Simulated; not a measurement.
With r²SCAN in a plane-wave PAW code, O in the α-O2 structure (C2/m) relaxes to a = 5.856 Å, b = 3.439 Å, c = 4.403 Å, β = 121.4°.

The Kohn–Sham gap is 2.50 eV (indirect). The cell, gap and moment are for ferromagnetic order, which is not the lowest state found. The net moment is 1.00 μB per atom.

The r²SCAN relaxation kept the symmetry of its start. Of 5 collinear starts compared on coarse meshes, an antiferromagnetic one came out marginally lower than the ferromagnetic one (−566.0071 against −566.0067 eV per atom) and with a wider gap (2.76 against 2.49 eV). The two were taken as tied, and the ferromagnetic order, first in the list, was kept. Textbook magnetic order: antiferromagnetic. The substance is a gas or liquid at ambient conditions; this is its low-temperature solid. Other orbital occupations within this spin state were not tried. No Hubbard U is applied. A crystal of weakly bound molecules computed without a dispersion correction: the cell and the soft elastic constants depend strongly on that.

Potentials: the later of the program's two PAW sets.
